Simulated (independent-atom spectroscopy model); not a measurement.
Simulated for a thin foil from relativistic binary-encounter-Bethe cross sections with tabulated yields, Coster-Kronig feeding and branching; no absorption or detector response. Only a fixed set of main lines is modelled (Kα, Kβ; from Sc Lℓ, Lη, Lα, Lβ1-4,6,15, Lγ1-3; from Gd Mα and Mβ, which are rough), and Siegbahn partners within 80 eV are merged at their weighted mean. Lines under 0.5 % are left out. Conditions: 120 keV beam, spectrum up to 40 keV.

Q: Which composition gives this spectrum?

| energy (keV) | relative intensity |
| --- | --- |
| 1.482 | 1.3 |
| 1.694 | 32.5 |
| 1.752 | 13.9 |
| 1.823 | 1.9 |
| 2.307 | 100.0 |
| 2.464 | 6.2 |
| 3.188 | 2.4 |
| 3.437 | 0.79 |
| 3.604 | 63.7 |
| 3.844 | 27.8 |
| 3.915 | 10.6 |
| 4.101 | 8.0 |
| 4.349 | 3.6 |
| 4.600 | 2.2 |
| 13.375 | 17.5 |
| 14.958 | 2.7 |
| 26.111 | 4.4 |
| 26.359 | 8.1 |
| 29.710 | 2.3 |

In this model the signal per atom, relative to the largest, is 1.00 for the peak at 1.694, 0.880 for the peak at 2.307, 0.982 for the peak at 3.604.

A. RbSbS₂
B. Rb₂Sb₂S₃
C. Rb₂Sb₄S₇
D. Rb₃SbS₃

A: C. Assignments: 1.482 Rb Lℓ, 1.694 Rb Lα1,2, 1.752 Rb Lβ1, 1.823 Rb Lβ3,4, 2.307 S Kα1,2, 2.464 S Kβ1,3, 3.188 Sb Lℓ, 3.437 Sb Lη, 3.604 Sb Lα1,2, 3.844 Sb Lβ1, 3.915 Sb Lβ3,4, 4.101 Sb Lβ2,15, 4.349 Sb Lγ1, 4.600 Sb Lγ2,3, 13.375 Rb Kα1,2, 14.958 Rb Kβ1,3, 26.111 Sb Kα2, 26.359 Sb Kα1, 29.710 Sb Kβ1,3. Intensity over signal per atom gives Rb 32.5/1.00 ≈ 32, S 100.0/0.880 ≈ 110, Sb 63.7/0.982 ≈ 65, in the ratio 2 : 7 : 4.
